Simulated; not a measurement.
Relaxed PbI$_{2}$ (CdI2 type):

```
PbI2
1.0
    4.55901     0.00000     0.00000
   -2.27951     3.94822     0.00000
    0.00000     0.00000     6.97266
Pb I
1 2
Direct
  0.00000   0.00000   0.00000
  0.33333   0.66667   0.27094
  0.66667   0.33333   0.72906
```

In each cell atom 1 (Pb, nearest neighbour I at 3.240 Å; its periodic images, 4.6 Å or more away, move with it) moves by s·(0.577, 0.577, 0.577) (along Cartesian [111]), the rest being held.

All values below come from PBE-D3(BJ) (plane waves to 420 eV, PAW, scalar-relativistic). k mesh 7×7×4 (Γ-centred), Fermi-Dirac smearing 0.05 eV. E stands for the smeared free energy. Stress and pressure are positive under compression. F∥ is the force on the atom along that direction. F⊥ is the part of the force across the line. PbI2 was relaxed with its symmetry unable to fall. Spin-orbit coupling is left out, though I and Pb are heavy. The zero of ΔE is the undisplaced structure.

| s (Å) | ΔE (meV/cell) | |F⊥| (eV/Å) | P (GPa) | F∥ (eV/Å) |
|---|---|---|---|---|
| -0.320 | 150.1 | 0.563 | 0.70 | 0.986 |
| -0.256 | 94.3 | 0.447 | 0.44 | 0.762 |
| -0.192 | 52.2 | 0.333 | 0.25 | 0.555 |
| -0.128 | 23.0 | 0.222 | 0.11 | 0.362 |
| -0.064 | 5.7 | 0.111 | 0.02 | 0.179 |
| 0.000 | 0.0 | 0.000 | 0.00 | 0.000 |
| 0.064 | 5.7 | 0.111 | 0.02 | -0.179 |
| 0.128 | 23.0 | 0.222 | 0.11 | -0.362 |
| 0.192 | 52.2 | 0.333 | 0.25 | -0.555 |
| 0.256 | 94.3 | 0.447 | 0.44 | -0.762 |
| 0.320 | 150.1 | 0.563 | 0.70 | -0.986 |

Read from the data:

The energy at s = 0.320 Å is 150.1 meV/cell, the force along the line at s = -0.320 Å is 0.986 eV/Å and the force constant k = d²E/ds² at s = 0 (finite differences) comes out as 2.78 eV/Å². Symmetry of the curve: even: the same for both signs. Shape of the curve: a single well with its minimum at or next to zero displacement. Harmonic estimate at the end of the scan: ½ks² = 142.2 meV/cell against the computed 150.1 meV/cell, so the well is stiffer than harmonic there.

(For displaced atoms, the force is minus the slope of the energy, and its curvature is a force constant, which sets phonon frequencies.)
